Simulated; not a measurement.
Input file for the program:

Input:
```yaml
crystal:
  lattice:
    - [4.0851781672, 0.0, 0.0]
    - [0.0, 4.0851781672, 0.0]
    - [0.0, 0.0, 4.0851781672]
  atoms:
    - { symbol: In, position: [0.0, 0.0, 0.0] }
    - { symbol: Ag, position: [0.0, 0.5, 0.5] }
    - { symbol: Ag, position: [0.5, 0.0, 0.5] }
    - { symbol: Ag, position: [0.5, 0.5, 0.0] }
kpoints:
  mp_grid: { grid: [10, 10, 10] }
  band_path:
    path:
      - [[0.0, 0.0, 0.0], [0.0, 0.5, 0.0], [0.5, 0.5, 0.0], [0.0, 0.0, 0.0], [0.5, 0.5, 0.5], [0.0, 0.5, 0.0]]  # Γ-X-M-Γ-R-X
      - [[0.5, 0.5, 0.5], [0.5, 0.5, 0.0]]  # R-M
    npoints: 18
basis: { xc_grid: 2 }
hamiltonian:
  xc: lda
  pseudopotentials: { kind: paw }
scf:
  n_extra_bands: 8
  convergence: { dr2_threshold: 0.0000000001 }
  occupations: { method: gaussian, width: 0.1 }
checkpoint: { write: metal.run }
output:
  forces: true
  stress: true
  eigenvalues: true
  cutoff_correction: 700 eV
  dos:
    e_range: [-15.0, 12.0]
    de: 0.05
    nscf_kmesh: { grid: [15, 15, 15] }
    projected: { site_lists: { cell: [Ag, In] } }
```

Output (shortened):

```
Pseudopotential: In, paw, valence charge 13
Pseudopotential: Ag, paw, valence charge 19
Functional definition: SPW92
Crystal: 4 atoms, lattice volume = 68.176 Å³
Basis set: ecut = 420 eV, 1357 PW (Γ), exchange–correlation on 60×60×60 points (8 copies of the dense FFT grid, shifted against one another)
Bands: 43, of which v1, the nominal top of the filled ones, is band 35 counted from 1 (34 counted from 0)
Symmetry: 48 space group operations
Space group: Pm-3m (ITA 221), of the structure as read, at distance tolerance 4.1e-5 Å
k-points: 56 of 1000
SCF iter   1: F=—  HF=-27831.916214 eV  |F-HF|=—  |Δ(HF+E_count)|=         —  Δρ=1.19e-2  dr2=7.37e-2  ethr=1.77e-3  ⟨swp⟩=6.0  Hψ=8393  notcnv=0  defer=42
preconditioner: auto → Resta (q_TF=auto, 2.740 Å⁻¹)
SCF iter   2: F=—  HF=-27831.894474 eV  |F-HF|=—  |Δ(HF+E_count)|=   2.17e-2  Δρ=3.69e-3  dr2=3.60e-3  ethr=1.05e-4  ⟨swp⟩=2.3  Hψ=4147  notcnv=0  defer=60
SCF iter   3: F=—  HF=-27831.893360 eV  |F-HF|=—  |Δ(HF+E_count)|=   1.11e-3  Δρ=1.50e-3  dr2=4.90e-4  ethr=5.15e-6  ⟨swp⟩=2.0  Hψ=2559  notcnv=0  defer=60
SCF iter   4: F=—  HF=-27831.893236 eV  |F-HF|=—  |Δ(HF+E_count)|=   1.24e-4  Δρ=2.57e-4  dr2=2.84e-5  ethr=7.01e-7  ⟨swp⟩=2.8  Hψ=4068  notcnv=0  defer=60
SCF iter   5: F=—  HF=-27831.893239 eV  |F-HF|=—  |Δ(HF+E_count)|=   2.84e-6  Δρ=5.90e-5  dr2=2.48e-6  ethr=4.06e-8  ⟨swp⟩=2.3  Hψ=4250  notcnv=0  defer=60
SCF iter   6: F=—  HF=-27831.893229 eV  |F-HF|=—  |Δ(HF+E_count)|=   9.71e-6  Δρ=1.18e-5  dr2=7.00e-8  ethr=3.54e-9  ⟨swp⟩=2.2  Hψ=3203  notcnv=0  defer=60
SCF iter   7: F=—  HF=-27831.893229 eV  |F-HF|=—  |Δ(HF+E_count)|=   1.21e-8  Δρ=1.20e-6  dr2=7.76e-10  ethr=1.00e-10  ⟨swp⟩=2.2  Hψ=3536  notcnv=0  defer=60
SCF iter   8: F=-27831.893229 eV  HF=-27831.893229 eV  |F-HF|=0.00e0  |Δ(HF+E_count)|=  1.75e-10  Δρ=9.71e-8  dr2=8.85e-12  ethr=1.00e-12  ⟨swp⟩=9.1  Hψ=10340  notcnv=0
SCF 1 converged in 8 iterations: F = -27831.893229 eV  dr2 = 8.85e-12
NSCF: frozen V_eff on 110 k-points
NSCF: frozen V_eff on 120 k-points
SCF converged after 8 iterations
Free energy (F): -27831.893229 eV
Harris-Foulkes:  -27831.893229 eV  (|F-HF|=0.00e0)
Internal energy: -27831.889167 eV  (E = F + TS)
E sigma→0 (E₀):  -27831.891198 eV
Entropy (-TS):   -0.004062 eV (-1.015 meV/atom)
Estimated correction to a cutoff of 700 eV: -0.004653 eV
Fermi energy:    17.360968 eV
--- Per-component energies (eV) ---
  E_band       = -669.574227
  E_kinetic    = 1829.988080
  E_local      = -7609.551640  (includes V_loc(G=0)·N_el)
  E_nonlocal   = 627.896221
  E_hartree    = 3416.134294
  E_xc         = -767.542077
  E_vxc        = -808.845953  (∫ρ·V_xc dr)
  E_paw        = -15325.393098  (= ΣΔE_a)
  E_vpaw       = -1541.330470  (= ΣTr[D̂ρ^β])
  E_aug_tail   = 0.000839  (compensation charges beyond the density's cutoff)
  E_ewald      = -10005.880746
  E_core_change = 2.458959  (= ΣΔE_core)
  E_smearing   = -0.004062  (= −TS)
  E_closure    = 0.000000  (closes the sum)
  Σ components = -27831.893229   (vs F -27831.893229, Δ=0.00e0)
  [band-id]    e_kinetic+e_local+e_nonlocal+2·e_hartree+e_vxc+e_vpaw+e_augmentation_tail = -669.574334   (vs E_band -669.574227, Δ=-1.08e-4)
--- Forces (eV/Å), atoms counted from 1 ---
  atom   1  In     0.00000000     0.00000000     0.00000000
  atom   2  Ag     0.00000000     0.00000000     0.00000000
  atom   3  Ag     0.00000000     0.00000000     0.00000000
  atom   4  Ag     0.00000000     0.00000000     0.00000000
  max |Σ_I F_I| component: 0.0 eV/Å
--- Stress (GPa, compression-positive) ---
        0.013268       0.000000       0.000000
        0.000000       0.013268       0.000000
        0.000000       0.000000       0.013268
  P = ⅓ Tr σ = 0.0133 GPa (0.133 kbar)
--- Band table (eV; the first three rows and the last of 56) ---
  k-point 0: bands = ["-75.0166", "-74.9994", "-74.9994", "-38.6118", "-38.6118", "-38.6118", "-38.5690", "-38.5690", "-38.5690", "-38.4699", "-38.4699", "-38.4699", "2.5428", "2.5428", "2.5862", "2.5862", "2.5862", "7.5039", "10.2909", "11.0167", "11.0167", …
  k-point 1: bands = ["-75.0163", "-74.9998", "-74.9994", "-38.6104", "-38.6104", "-38.6097", "-38.5694", "-38.5694", "-38.5691", "-38.4722", "-38.4709", "-38.4709", "2.5460", "2.5524", "2.5871", "2.5889", "2.5889", "7.6035", "10.3456", "11.0290", "11.0477", …
  k-point 2: bands = ["-75.0152", "-75.0009", "-74.9994", "-38.6066", "-38.6066", "-38.6040", "-38.5706", "-38.5706", "-38.5693", "-38.4784", "-38.4736", "-38.4736", "2.5545", "2.5776", "2.5895", "2.5960", "2.5960", "7.8975", "10.4994", "11.0627", "11.1357", …
  k-point 55: bands = ["-75.0051", "-75.0051", "-75.0051", "-38.6247", "-38.6247", "-38.6247", "-38.5917", "-38.5300", "-38.5300", "-38.5300", "-38.4511", "-38.4511", "2.5462", "2.5462", "2.5462", "2.6850", "2.6850", "9.1939", "10.9763", "10.9763", "10.9763", …
```

Cost: very roughly 22 core-seconds on shared cores.

The first step of the workflow began from a Materials Project structure, measured or hypothetical; the Crystallography Open Database files this formula in space group No. 221, but the cells were not matched. Its standing as an ambient phase is unchecked. The cell was relaxed with LDA under the symmetry of its start; of distortions, only those at the zone centre were tested. No spin polarisation was allowed. Scalar-relativistic: spin–orbit coupling is off unless named, which matters more the heavier the elements.

Potentials: the later of the program's two PAW sets.

The program is a plane-wave DFT code.
